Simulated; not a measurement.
Input file for the unnamed code:

Unnamed-code input:
```yaml
crystal:
  lattice:
    - [5.4112626519, 0.0, 0.0]
    - [0.0, 3.4774686949, 0.0]
    - [0.0, 0.0, 5.8349363096]
  atoms:
    - { symbol: Ni, position: [0.5057820229, 0.25, 0.6898435761] }
    - { symbol: Ni, position: [0.4942179771, 0.75, 0.3101564239] }
    - { symbol: Ni, position: [0.9942179771, 0.75, 0.1898435761] }
    - { symbol: Ni, position: [0.0057820229, 0.25, 0.8101564239] }
    - { symbol: Ge, position: [0.6897171658, 0.25, 0.0872950586] }
    - { symbol: Ge, position: [0.3102828342, 0.75, 0.9127049414] }
    - { symbol: Ge, position: [0.8102828342, 0.75, 0.5872950586] }
    - { symbol: Ge, position: [0.1897171658, 0.25, 0.4127049414] }
kpoints:
  mp_grid: { grid: [8, 12, 7] }
basis: { xc_grid: 2 }
hamiltonian:
  xc: pbe
  pseudopotentials: { paw: { folder: ./paw }, kind: paw }
scf:
  occupations: { method: gaussian, width: 0.05 }
relax:
  f_tol: 0.01
  max_steps: 60
  cell: { stress_tol: 0.015 }
output: { eigenvalues: true }
```

Output (shortened):

```
Relaxation: its limit of steps is 60 (relax.max_steps)
Pseudopotentials: kind: paw
Pseudopotential: Ni, paw, valence charge 18
Pseudopotential: Ge, paw, valence charge 14
Functional definition: PBE
Crystal: 8 atoms, lattice volume = 109.799 Å³
Basis set: ecut = 420 eV, 2151 PW (Γ), exchange–correlation on 80×48×80 points (8 copies of the dense FFT grid, shifted against one another)
Bands: 77, of which v1, the nominal top of the filled ones, is band 64 counted from 1 (63 counted from 0)
Symmetry: 8 space group operations
Space group: Pnma (ITA 62), of the structure as read, at distance tolerance 4.8e-5 Å
k-points: 140 of 672
Initial density: superposition of atomic densities (chi_scale 0.1, normalization cell, long waves kept (reshape's long-wave potential 0.00 eV rms))
Initial wavefunctions: pseudopotential atomic-orbital guess
Eigensolver: davidson
Functional: x = pbe(κ = 0.804, μ = 0.2195149727645171), c = pbe(β = 0.06672455060314922)
all-band conjugate gradients solve this SCF's bands
SCF 1 converged in 10 iterations: F = -40541.289951 eV  dr2 = 8.22e-8
relax step   1: F+E_penalty+E_count = -40541.28995069 eV  Δ(F+E_penalty+E_count) = +0.000e0 eV  max|allowed force component| = 1.362e-2 eV/Å  Δτ_max = 0.0000 Å  P = -0.021 GPa  Ω = 109.799 Å³  (10 SCF iters, dr2 threshold 1.00e-7 eV, accepted)
density extrapolation: transplant  |δρ|_rms = 3.515e-2 e/Å³  SAD shift = 1.751e-2 e/Å³
Crystal: 8 atoms, lattice volume = 109.811 Å³
Initial density: handed on by an earlier stage of this run
Initial wavefunctions: those handed on with the density
SCF 2 converged in 6 iterations: F = -40541.290386 eV  dr2 = 1.73e-9
relax step   2: F+E_penalty+E_count = -40541.29038590 eV  Δ(F+E_penalty+E_count) = -4.352e-4 eV  max|allowed force component| = 1.168e-2 eV/Å  Δτ_max = 0.0017 Å  P = -0.022 GPa  Ω = 109.811 Å³  energy of the carried Pulay correction = -6.521e-6 eV  (6 SCF …
density extrapolation: transplant  |δρ|_rms = 3.515e-2 e/Å³  SAD shift = 6.809e-2 e/Å³
Crystal: 8 atoms, lattice volume = 109.838 Å³
Basis set: ecut = 420 eV, 2153 PW (Γ), exchange–correlation on 80×48×80 points (8 copies of the dense FFT grid, shifted against one another)
SCF 3 converged in 6 iterations: F = -40541.291044 eV  dr2 = 3.21e-8
relax step   3: F+E_penalty+E_count = -40541.29104431 eV  Δ(F+E_penalty+E_count) = -6.584e-4 eV  max|allowed force component| = 3.090e-3 eV/Å  Δτ_max = 0.0059 Å  P = +0.008 GPa  Ω = 109.838 Å³  energy of the carried Pulay correction = -2.023e-5 eV  (6 SCF …
density extrapolation: transplant  |δρ|_rms = 3.515e-2 e/Å³  SAD shift = 4.924e-2 e/Å³
Crystal: 8 atoms, lattice volume = 109.769 Å³
SCF 4 converged in 7 iterations: F = -40541.290738 eV  dr2 = 8.42e-10
relax step   4: F+E_penalty+E_count = -40541.29073810 eV  Δ(F+E_penalty+E_count) = +3.062e-4 eV  max|allowed force component| = 2.926e-2 eV/Å  Δτ_max = 0.0051 Å  P = +0.095 GPa  Ω = 109.769 Å³  energy of the carried Pulay correction = +1.573e-5 eV  (7 SCF …
density extrapolation: transplant  |δρ|_rms = 3.517e-2 e/Å³  SAD shift = 4.632e-2 e/Å³
Crystal: 8 atoms, lattice volume = 109.855 Å³
SCF 5 converged in 10 iterations: F = -40541.291082 eV  dr2 = 1.45e-12
relax step   5: F+E_penalty+E_count = -40541.29108202 eV  Δ(F+E_penalty+E_count) = -3.771e-5 eV  max|allowed force component| = 9.826e-4 eV/Å  Δτ_max = 0.0007 Å  P = -0.008 GPa  Ω = 109.855 Å³  energy of the carried Pulay correction = -2.898e-5 eV  (10 SCF iters, accepted)
density extrapolation: transplant  |δρ|_rms = 3.514e-2 e/Å³  SAD shift = 7.159e-3 e/Å³
Crystal: 8 atoms, lattice volume = 109.843 Å³
SCF 6 converged in 6 iterations: F = -40541.291105 eV  dr2 = 3.23e-10
relax step   6: F+E_penalty+E_count = -40541.29110494 eV  Δ(F+E_penalty+E_count) = -2.292e-5 eV  max|allowed force component| = 3.728e-4 eV/Å  Δτ_max = 0.0008 Å  P = +0.005 GPa  Ω = 109.843 Å³  energy of the carried Pulay correction = -2.262e-5 eV  (6 SCF …
Crystal: 8 atoms, lattice volume = 109.843 Å³
Basis set: ecut = 420 eV, 2153 PW (Γ), exchange–correlation on 72×48×80 points (8 copies of the dense FFT grid, shifted against one another)
Initial wavefunctions: pseudopotential atomic-orbital guess (no wavefunctions were taken with the density)
SCF 7 converged in 10 iterations: F = -40541.291107 eV  dr2 = 8.17e-16
relax step   7: F+E_penalty+E_count = -40541.29110674 eV  Δ(F+E_penalty+E_count) = -1.798e-6 eV  max|allowed force component| = 3.575e-4 eV/Å  Δτ_max = 0.0000 Å  P = +0.006 GPa  Ω = 109.843 Å³  stress off target by 9.22e-3 GPa  SCF on the basis re-selected at …
SCF converged after 10 iterations
Stability not checked: this state was not tested for a lower state beside it, because too few of the mixer's solves of this state at the end of the SCF gave a …
Free energy (F): -40541.291107 eV
Harris-Foulkes:  -40541.291107 eV  (|F-HF|=1.46e-11)
Internal energy: -40541.287495 eV  (E = F + TS)
E sigma→0 (E₀):  -40541.289301 eV
Entropy (-TS):   -0.003612 eV (-0.451 meV/atom)
Fermi energy:    14.937760 eV
--- Per-component energies (eV) ---
  E_band       = -1637.968958
  E_kinetic    = 1740.007846
  E_local      = -19974.915673  (includes V_loc(G=0)·N_el)
  E_nonlocal   = 398.311316
  E_hartree    = 10307.748486
  E_xc         = -741.518774
  E_vxc        = -847.784976  (∫ρ·V_xc dr)
  E_paw        = -14684.346169  (= ΣΔE_a)
  E_vpaw       = -3569.088127  (= ΣTr[D̂ρ^β])
  E_aug_tail   = 0.003684  (compensation charges beyond the density's cutoff)
  E_ewald      = -17586.578211
  E_smearing   = -0.003612  (= −TS)
  E_closure    = 0.000000  (closes the sum)
  Σ components = -40541.291107   (vs F -40541.291107, Δ=0.00e0)
--- Forces (eV/Å), atoms counted from 1 ---
  atom   1  Ni     0.00023682     0.00000000     0.00006883
  atom   2  Ni    -0.00023682     0.00000000    -0.00006883
  atom   3  Ni    -0.00023682     0.00000000     0.00006883
  atom   4  Ni     0.00023682     0.00000000    -0.00006883
  atom   5  Ge    -0.00035751     0.00000000    -0.00015206
  atom   6  Ge     0.00035751     0.00000000     0.00015206
  atom   7  Ge     0.00035751     0.00000000    -0.00015206
  atom   8  Ge    -0.00035751     0.00000000     0.00015206
  max |Σ_I F_I| component: 8.67e-18 eV/Å
--- Stress (GPa, compression-positive) ---
        0.004243       0.000000       0.000000
        0.000000       0.009216       0.000000
        0.000000       0.000000       0.004762
  P = ⅓ Tr σ = 0.0061 GPa (0.061 kbar)
  The stress holds the Pulay correction. Without it, at fixed plane waves, as pw.x and ABINIT print it: P = -0.0774 GPa
  The stress includes an estimate of the error left by incomplete SCF convergence (largest component  0.0000 GPa; it does not cover the PAW one-centre terms).
--- Band table (eV; the first three rows and the last of 140) ---
  k-point 0: bands = ["-88.5524", "-88.5506", "-88.5499", "-88.5480", "-48.9947", "-48.9890", "-48.9876", "-48.9748", "-48.9702", "-48.9639", "-48.9583", "-48.9552", "-48.9495", "-48.9464", "-48.9433", "-48.9425", "-9.7568", "-9.7443", "-9.7394", "-9.7357", …
  k-point 1: bands = ["-88.5523", "-88.5508", "-88.5496", "-88.5481", "-48.9945", "-48.9900", "-48.9863", "-48.9758", "-48.9694", "-48.9641", "-48.9581", "-48.9554", "-48.9493", "-48.9465", "-48.9433", "-48.9425", "-9.7561", "-9.7449", "-9.7392", "-9.7356", …
  k-point 2: bands = ["-88.5522", "-88.5512", "-88.5492", "-88.5482", "-48.9941", "-48.9913", "-48.9844", "-48.9777", "-48.9680", "-48.9646", "-48.9578", "-48.9559", "-48.9487", "-48.9469", "-48.9432", "-48.9427", "-9.7544", "-9.7466", "-9.7384", "-9.7358", …
  k-point 139: bands = ["-88.5501", "-88.5501", "-88.5501", "-88.5501", "-48.9863", "-48.9863", "-48.9863", "-48.9863", "-48.9580", "-48.9580", "-48.9580", "-48.9580", "-48.9510", "-48.9510", "-48.9510", "-48.9510", "-9.7410", "-9.7410", "-9.7410", "-9.7410", …
  band table: 77 of 77 bands, residual norms ≤ 1.0e-3 eV
--- Relaxed structure (6 steps of the walk, 5 accepted, 1 SCFs on fresh bases) ---
  F+E_penalty+E_count = -40541.29110674 eV   max|allowed force component| = 3.575e-4 eV/Å   (the final SCF, on the basis selected at the relaxed cell)
to start a new deck from the relaxed geometry:
  cell:  # Å, volume = 109.8426 Å³
    - [5.377634041585419, 0.0, 0.0]
    - [0.0, 3.497429104393286, 1.2834420434238902e-18]
    - [0.0, 2.153521206797414e-18, 5.840238602029862]
  atoms:
    - { symbol: Ni, position: [0.5057894135165758, 0.25, 0.6909010848676569] }
    - { symbol: Ni, position: [0.49421058648342425, 0.75, 0.309098915132343] }
    - { symbol: Ni, position: [0.9942105864834243, 0.75, 0.19090108486765692] }
    - { symbol: Ni, position: [0.005789413516575787, 0.25, 0.8090989151323431] }
    - { symbol: Ge, position: [0.6902261043672437, 0.25, 0.08835766296676152] }
    - { symbol: Ge, position: [0.30977389563275637, 0.75, 0.9116423370332385] }
    - { symbol: Ge, position: [0.8097738956327565, 0.75, 0.5883576629667614] }
    - { symbol: Ge, position: [0.19022610436724366, 0.25, 0.4116423370332385] }
```

Cost: very roughly 6 core-minutes on shared cores.

Symmetry was held in the PBE relaxation. The run is not spin-polarised. Spin–orbit coupling is left out wherever it is not named.

Potentials: the earlier of the program's two PAW sets.

The unnamed code is a plane-wave DFT program.
